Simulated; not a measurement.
# Sb2Se3 — quadrupolar parameters

The cell is a computed structure from the Materials Project (it need not be an observed phase).

```
Sb Se
1.0
    12.36207    0.00000    0.00000
     0.00000    4.00156    0.00000
     0.00000    0.00000   11.71363
Sb Se
8 12
Direct
  0.14032 0.75000 0.03809
  0.85968 0.25000 0.96191
  0.35968 0.25000 0.53809
  0.64032 0.75000 0.46191
  0.03381 0.25000 0.32959
  0.96619 0.75000 0.67041
  0.46619 0.75000 0.82959
  0.53381 0.25000 0.17041
  0.94835 0.75000 0.12753
  0.05165 0.25000 0.87247
  0.55165 0.25000 0.62753
  0.44835 0.75000 0.37247
  0.20533 0.25000 0.19210
  0.79467 0.75000 0.80790
  0.29467 0.75000 0.69210
  0.70533 0.25000 0.30790
  0.62735 0.75000 0.05410
  0.37265 0.25000 0.94590
  0.87265 0.25000 0.55410
  0.12735 0.75000 0.44590
```

Atoms are numbered from 1 in the order listed; like atoms form one site, named after its first atom.

Method: Kohn–Sham DFT, r2SCAN, plane waves and PAW, scalar-relativistic, 500 eV cutoff, Γ-centred 3×7×3 k-points, Fermi–Dirac smearing 0.02 eV.

C_Q = eQV_zz/h, which is 24.18 MHz for Q = 1 b and V_zz = 10²¹ V/m²; η = (V_xx − V_yy)/V_zz. Directions are in the Cartesian axes of the cell vectors above, for the atom listed; none is given where the gradient is under 0.02 or η is above 0.95.

Problem. What field gradients does the calculation give at each kind of site?

Solution. 

| site | first atom | first shell | V_zz (10²¹ V/m²) | η | direction of V_zz (x, y, z) |
| --- | --- | --- | --- | --- | --- |
| Sb1 | 1 | 3 Se at 2.59–2.81 Å; also 2 Se at 2.99 Å | -18.16 | 0.05 | 0.79 0.00 -0.61 |
| Sb5 | 5 | 3 Se at 2.66–2.68 Å; also 3 Se at 3.27–3.30 Å | -15.43 | 0.32 | 0.99 0.00 0.13 |
| Se9 | 9 | 1 Sb at 2.59 Å; also 4 Sb at 2.99–3.27 Å | 18.92 | 0.70 | 0.96 0.00 -0.29 |
| Se13 | 13 | 3 Sb at 2.66–2.81 Å | 10.56 | 0.60 | -0.50 0.00 0.87 |
| Se17 | 17 | 2 Sb at 2.68 Å, angle 96°; also 1 Sb at 3.30 Å | -31.1 | 0.30 | 0.77 0.00 0.63 |

At Sb5 V_zz stands upright on the plane through its three neighbours (within 11°). At Se9 V_zz points along its bond to Sb (within 8°). At Se17 V_zz stands upright on the plane of its two bonds (within 2°).

Without spin–orbit coupling (the program notes it for Sb) the gradients can shift by some per cent, and by up to a factor of two, as the program warns. With these PAW files V_zz is typically within 2 to 3 % of all-electron values, but misses above 10 % occur on Sb.

Time and hardware: the run behind this (20 atoms in its input) needed 2.8 min on 2 threads of Arm Neoverse V2, with a peak memory of 3.4 GiB. The command was `dft run input.yaml --threads 2 --pin off --max-ram 5120MiB --backend cpu --events-out ev --progress --plain --runs-dir out`. The host was shared, and the program was a development build.
